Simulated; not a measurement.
The relaxed structure here is a generated cell of CdAu: the first start was made by placing the elements on the sites of a structure type, and the end was not matched to a known phase here, so it may be hypothetical.

One stationary structure of CdAu. Space group P6₃/mmc (No. 194). Calculation: PBEsol (plane waves to 420 eV, PAW, scalar-relativistic).

Space group P6₃/mmc (No. 194); a = b = 3.0003 Å, c = 18.6957 Å, α = β = 90.00°, γ = 120.00°

```
atom  site  symmetry       x       y       z
----  ----  --------  ------  ------  ------
Cd      4f       3m.  0.3333  0.6667  0.1249
Au      2a      -3m.  0.0000  0.0000  0.0000
Au      2d      -6m2  0.6667  0.3333  0.2500
```

```yaml
volume_per_atom: 18.22 Å³
density: 14.10 g/cm³
band_gap: no gap (metallic)
Density of states at the Fermi level: about 0.22 states/eV/atom (0.05 eV Fermi–Dirac broadening, 18×18×3 k-mesh)
shortest_distances: Au–Cd 2.91 Å; Cd–Cd 3.00 Å; Au–Au 3.00 Å
k-mesh: 18×18×3
```

Band energies at high-symmetry points (eV from the Fermi level; labels of this space group; no spin-orbit coupling), from −5 eV up to 4.5 eV:

```tsv
point	energies
Γ	-4.56 -4.56 -4.53 -4.53 -4.48 -4.48 -4.45 -4.45 -3.94 -3.93 -3.51 -3.51 -3.44 -3.44 -3.40 -3.40 -3.33 -3.33 -1.69 1.53
M	-4.94 -4.54 -4.38 -3.96 -3.79 -3.76 -3.72 -3.58 -2.47 -2.47 -2.43 -2.43 -2.09 -1.97 -1.53 -1.52 -0.83 -0.64 -0.13 0.07 1.13 1.44 2.45 2.54 3.90 3.93
K	-4.95 -4.95 -4.87 -4.87 -4.86 -4.71 -4.71 -4.70 -4.56 -4.55 -4.55 -4.53 -4.52 -4.52 -3.99 -3.93 -3.93 -3.82 0.43 0.49 0.49 0.78 1.00 1.13 1.13 1.19 1.19 1.91 2.60 2.60 3.23 3.23 3.41
A	-4.85 -4.85 -4.55 -4.55 -4.55 -4.55 -4.46 -4.46 -4.46 -4.46 -3.49 -3.49 -3.49 -3.49 -3.36 -3.36 -3.36 -3.36 -2.58 -2.58 2.67 2.67
L	-4.83 -4.83 -3.97 -3.97 -3.91 -3.91 -3.64 -3.64 -2.47 -2.47 -2.43 -2.43 -1.90 -1.90 -1.71 -1.71 -0.63 -0.63 -0.08 -0.08 1.35 1.35 2.32 2.32 4.44 4.44
H	-4.93 -4.93 -4.91 -4.91 -4.79 -4.79 -4.69 -4.69 -4.57 -4.57 -4.54 -4.54 -4.51 -4.51 -3.93 -3.93 -3.90 -3.90 0.52 0.52 0.53 0.53 0.86 0.86 1.47 1.47 1.64 1.64 2.12 2.12 3.85 3.85 4.07 4.07 4.44 4.44
```

No spin polarisation in the result.

The run could not lose the symmetry of its start; a randomly shaken copy of 8 atoms returns to this structure.
